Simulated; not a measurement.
The relaxed structure here is a generated cell of Li: the first start was made by placing the elements on the sites of a structure type, and the end was not matched to a known phase here, so it may be hypothetical. Known forms of Li include space group No. 229.

A relaxed structure of Li. These are PBE (plane waves to 420 eV, PAW, scalar-relativistic) values and carry that method's errors.

```
CELL_PARAMETERS angstrom
     -2.65373     2.65373     1.44100
      2.65373    -2.65373     1.44100
      2.65373     2.65373    -1.44100
ATOMIC_POSITIONS crystal
  Li 0.75000 0.25000 0.50000
  Li 0.00000 0.00000 0.00000
```

Question: Find the space group and the Wyckoff positions (tolerance 0.01 Å).

Answer: Space group I4₁/amd, origin choice 1 (No. 141); a = b = 5.3075 Å, c = 2.8820 Å, α = β = γ = 90.00°

```tsv
atom	site	symmetry	x	y	z
Li	4a	-4m2	0.0000	0.0000	0.0000
```

This is the AFLOW prototype A_tI4_141_a (A5, as in Sn).

Question: Give the shortest distances between elements (the closest pairs, up to four, under 3.6 Å).

Answer: Li–Li 2.75 Å.

| Property | Result |
|---|---|
| Volume per atom | 20.30 Å³ |
| Band gap | no gap (metallic) |
| Density of states at the Fermi level | about 0.48 states/eV/atom (0.05 eV Fermi–Dirac broadening, 18×18×18 k-mesh) |

No spin polarisation in the result.

The run could not lose the symmetry of its start: the end is stationary, and may be a saddle point rather than a minimum.

All atoms sit on sites fixed by symmetry, so only the cell could relax.
